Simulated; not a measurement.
## Li$_{5}$SbS (P4/mmm), a vibration from a frozen displacement

Computed with DFT LDA, scalar-relativistic, plane waves, PAW. The runs took a 420 eV cutoff, a Γ-centred 8×8×6 mesh and Gaussian smearing (0.05 eV). Spin–orbit coupling is left out, which matters for the heavy elements here. No spin polarisation. Energies are free energies at this smearing, counted from the undisturbed cell; pressure is positive in compression.

The starting cell (as given, not relaxed at this level; it stands at -2.8 GPa, and it needn't be the usual structure):

```yaml
crystal:
  lattice:
    - [4.30150, 0.00000, 0.00000]
    - [0.00000, 4.30150, 0.00000]
    - [0.00000, 0.00000, 6.41797]
  atoms:
    - { symbol: Li, position: [0.00000, 0.00000, 0.50000] }
    - { symbol: Li, position: [0.00000, 0.50000, 0.21348] }
    - { symbol: Li, position: [0.00000, 0.50000, 0.78652] }
    - { symbol: Li, position: [0.50000, 0.00000, 0.78652] }
    - { symbol: Li, position: [0.50000, 0.00000, 0.21348] }
    - { symbol: Sb, position: [0.50000, 0.50000, 0.50000] }
    - { symbol: S, position: [0.00000, 0.00000, 0.00000] }
```

Atom 1 (Li) is moved by x along the Cartesian unit vector (0.577, 0.577, 0.577); the cell and all other atoms stay fixed. The cell's volume is 118.75 Å³; the moved atoms weigh 6.940 u together and the others 181.580 u. Some rows repeat others by symmetry and weren't run.

| x (Å) | ΔE (meV/cell) | total force on the moved atoms along the move (eV/Å) | pressure (GPa) |
| --- | --- | --- | --- |
| -0.2000 | 26.54 | 0.2730 | -2.6833 |
| -0.1667 | 18.27 | 0.2237 | -2.7120 |
| -0.1333 | 11.60 | 0.1763 | -2.7355 |
| -0.1000 | 6.49 | 0.1308 | -2.7536 |
| -0.0667 | 2.88 | 0.0864 | -2.7666 |
| -0.0333 | 0.71 | 0.0430 | -2.7743 |
| 0.0000 | 0.00 | 0.0000 | -2.7769 |
| 0.0333 | 0.71 | -0.0430 | -2.7743 |
| 0.0667 | 2.88 | -0.0864 | -2.7666 |
| 0.1000 | 6.49 | -0.1308 | -2.7536 |
| 0.1333 | 11.60 | -0.1763 | -2.7355 |
| 0.1667 | 18.27 | -0.2237 | -2.7120 |
| 0.2000 | 26.54 | -0.2730 | -2.6833 |

**Question.** What frequency belongs to this motion?

**Answer.** The force constant is k = −dF/dx = 1.290 eV/Å², from the parabola through x = -0.0333, 0 and 0.0333. In every cell the moved atoms swing against the rest, so the mass is μ = m₁m₂/(m₁ + m₂) = 6.685 u, and ν̃ = 521.5 cm⁻¹ × √(|k|/μ) = 229 cm⁻¹, at this cell's pressure of -2.8 GPa. The pattern needn't be a normal mode: ν̃² is then a weighted mean of the squared nonzero frequencies at the zone centre of this cell, taken without macroscopic field, so it lies between the lowest and the highest of them.

**Question.** How far does the harmonic law reach?

**Answer.** At x = -0.200 Å, kx²/2 = 25.80 meV against the computed 26.54 meV (+2.9 %): the well is still close to harmonic there.

**Question.** The pressure changes with x². What does that say about the frequency under compression?

**Answer.** With E = k(V)x²/2, k ∝ V^(−2γ) and x scaling with the cell as V^(1/3), P − P0 = −∂E/∂V = (2γ − 2/3) ΔE/V. At x = 0.0667 Å, V(P − P0) = 118.75 × 0.01033 / 160.2 eV = 7.66 meV and ΔE = 2.88 meV, so γ = 1/3 + V(P − P0)/(2ΔE) = 1.66. This is the Grüneisen parameter of the motion under uniform scaling of the cell: shrinking the cell evenly by 1 % in volume raises the frequency by about 1.66 %.

Cost: 7 runs of about 6.1 core-minutes in all, on Arm Neoverse N1 (shared hosts).